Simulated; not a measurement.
**Ca(MgBi)2 (space group P-3m1), scan of one atom of the cell**

Ca(MgBi)2 (space group P-3m1)

```yaml
crystal:
  lattice:
    - [4.73465, 0.00000, 0.00000]
    - [-2.36733, 4.10033, 0.00000]
    - [0.00000, 0.00000, 7.59767]
  atoms:
    - { symbol: Ca, position: [0.00000, 0.00000, 0.00000] }
    - { symbol: Mg, position: [0.66667, 0.33333, 0.37108] }
    - { symbol: Mg, position: [0.33333, 0.66667, 0.62892] }
    - { symbol: Bi, position: [0.33333, 0.66667, 0.23711] }
    - { symbol: Bi, position: [0.66667, 0.33333, 0.76289] }
```

In this cell atom 1 (Ca, nearest neighbour Bi at 3.274 Å; its periodic images, 4.7 Å or more away, move with it) is moved by s along Cartesian z, unit vector (0.000, 0.000, 1.000); all other atoms and the cell stay fixed.

All values below come from PBEsol (plane waves to 420 eV, PAW, scalar-relativistic). k mesh 9×9×5 (Γ-centred), Fermi-Dirac smearing 0.05 eV. The energy includes the smearing's −TS. Stress and pressure are positive under compression. F∥ is the force on the atom along that direction. Ca(MgBi)2 was relaxed with its symmetry unable to fall. Spin-orbit coupling is left out, though Bi is heavy. The zero of ΔE is the undisplaced structure.

| s (Å) | ΔE (eV/cell) | P (GPa) | F∥ (eV/Å) |
|---|---|---|---|
| -0.330 | 0.2032 | 0.48 | 1.213 |
| -0.264 | 0.1307 | 0.31 | 0.981 |
| -0.198 | 0.0738 | 0.18 | 0.742 |
| -0.132 | 0.0329 | 0.08 | 0.497 |
| -0.066 | 0.0082 | 0.02 | 0.250 |
| 0.000 | 0.0000 | 0.00 | 0.000 |
| 0.066 | 0.0082 | 0.02 | -0.250 |
| 0.132 | 0.0329 | 0.08 | -0.497 |
| 0.198 | 0.0738 | 0.18 | -0.742 |
| 0.264 | 0.1307 | 0.31 | -0.981 |
| 0.330 | 0.2032 | 0.48 | -1.213 |

Read from the data:

Energy at s = 0.330 Å: 203.2 meV/cell
Force along the line at s = -0.330 Å: 1.21 eV/Å
Symmetry of the curve: even: the same for both signs
Shape of the curve: a single well with its minimum at or next to zero displacement
Force constant k = d²E/ds² at s = 0 (finite differences): 3.79 eV/Å²
Harmonic estimate at the end of the scan: ½ks² = 206.1 meV/cell against the computed 203.2 meV/cell, so the well is close to harmonic there

The 11 points together took very roughly 2.0 core-minutes.

(For displaced atoms, the force is minus the slope of the energy, and its curvature is a force constant, which sets phonon frequencies.)
